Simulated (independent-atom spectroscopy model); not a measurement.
Calculated for a thin film: kinematic factor at the mean atomic weight, Rutherford cross section in the laboratory frame with L'Ecuyer screening, area = atoms × cross section. Energy loss, isotope splitting and nuclear resonances are left out, resolution is ideal, and atoms about as light as the ion give no peak. Conditions: 2 MeV ⁴He ions, scattering angle 165°.

Q: Which composition gives this spectrum?

| energy (keV) | relative intensity |
| --- | --- |
| 1572 | 37.0 |
| 1725 | 87.0 |
| 1786 | 100.0 |

In this model the signal per atom, relative to the largest, is 0.277 for the peak at 1572, 0.652 for the peak at 1725, 1.00 for the peak at 1786.

A. La₆Zn₄Pd₁₃
B. LaZnPd
C. La₂Zn₃Pd₂
D. La₃Zn₄Pd₄

A: D. Assignments: 1572 Zn, 1725 Pd, 1786 La. Intensity over signal per atom gives Zn 37.0/0.277 ≈ 130, Pd 87.0/0.652 ≈ 130, La 100.0/1.00 ≈ 100, in the ratio 4 : 4 : 3.
